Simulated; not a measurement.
YBrO:
```
CELL_PARAMETERS angstrom
      3.83329     0.00000     0.00000
      0.00000     3.83329     0.00000
      0.00000     0.00000     8.36285
ATOMIC_POSITIONS crystal
  Y  0.00000 0.50000 0.13462
  Y  0.50000 0.00000 0.86538
  Br 0.00000 0.50000 0.66923
  Br 0.50000 0.00000 0.33077
  O  0.00000 0.00000 0.00000
  O  0.50000 0.50000 0.00000
```

Relaxed with r²SCAN+D4. Special points in fractions of this cell's reciprocal vectors: Γ (0.000, 0.000, 0.000); X (0.000, 0.500, 0.000); M (0.500, 0.500, 0.000); Z (0.000, 0.000, 0.500); R (0.000, 0.500, 0.500); A (0.500, 0.500, 0.500).

Problem. List the band energies nearest the valence-band maximum at these points for r²SCAN+D4 with spin–orbit coupling in a plane-wave PAW code.

Solution. In eV from the valence-band maximum; about four levels below and three above (degenerate sets whole), none deeper than 8.9 eV; points with the same levels are listed once.

```
k                    below                above
-  -----------------------  -------------------
Γ    -0.09 -0.09 0.00 0.00  4.91 4.91 5.21 5.21
X  -0.60 -0.60 -0.60 -0.60  5.78 5.78 5.78 5.78
M  -0.95 -0.95 -0.95 -0.95  5.22 5.22 5.22 5.22
Z  -0.48 -0.48 -0.32 -0.32  5.24 5.24 5.26 5.26
R  -0.56 -0.56 -0.56 -0.56  5.77 5.77 5.77 5.77
A  -0.90 -0.90 -0.90 -0.90  5.51 5.51 5.51 5.51
```

Space group P4/nmm. The first step of the workflow began from a Materials Project structure, measured or hypothetical; the Crystallography Open Database copy checked does not list it. Its standing as an ambient phase is unchecked. Symmetry was held in the r²SCAN+D4 relaxation; whether a distortion lowers the energy is not shown. The run is not spin-polarised.

Potentials: the later of the program's two PAW sets.
